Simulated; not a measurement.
VC (rock salt, Fm-3m) at seven volumes, DFT-LDA with PAW potentials, scaled uniformly. One row is withheld.

```
V (Å³/atom)  P (GPa)
-----------  -------
7.769          39.63
8.025          24.33
8.281              ?
8.537          -0.01
8.793          -9.64
9.049         -17.90
9.305         -24.98
```

Question: Fit the shown pressures and predict the withheld one.

Answer: P = (3/2)B₀(x^(7/2) − x^(5/2))[1 + (3/4)(B′ − 4)(x − 1)] with x = (V₀/V)^(2/3). Least squares on the six rows gives V₀ = 8.537 Å³/atom, B₀ = 346 GPa, B′ = 4.12. At V = 8.281, x = 1.0205 and P = 11.22 GPa. The run itself gave 11.22 GPa.

The cell was relaxed with LDA under the symmetry of its start; of distortions, only those at the zone centre were tested. No spin polarisation was allowed.

Potentials: the later of the program's two PAW sets.
